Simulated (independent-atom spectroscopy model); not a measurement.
**Yb₃NdS₆: electron backscattering and penetration**

Material: Yb₃NdS₆, density 5.569 g/cm³ (from a DFT-relaxed cell). Monte Carlo simulation with 6000 electron tracks, free-atom Dirac elastic cross sections and the Joy-Luo stopping power; no straggling, secondaries or channelling.

Beam tilt 60° from the normal.

```
beam (keV)  backscatter coefficient  mean exit energy / beam energy  depth holding 99 % of tracks (nm)  median deposition depth (nm)  radius holding 90 % of exits (nm)
         3                     0.55                            0.75                                 86                            20                                 52
        10                     0.57                            0.80                                520                           130                                300
        25                     0.58                            0.82                               2200                           590                               1300
```

Run: 0.99 s of CPU time on 1 thread of Intel(R) Xeon(R) Processor @ 2.60GHz (shared host), peak memory 0.87 GiB.
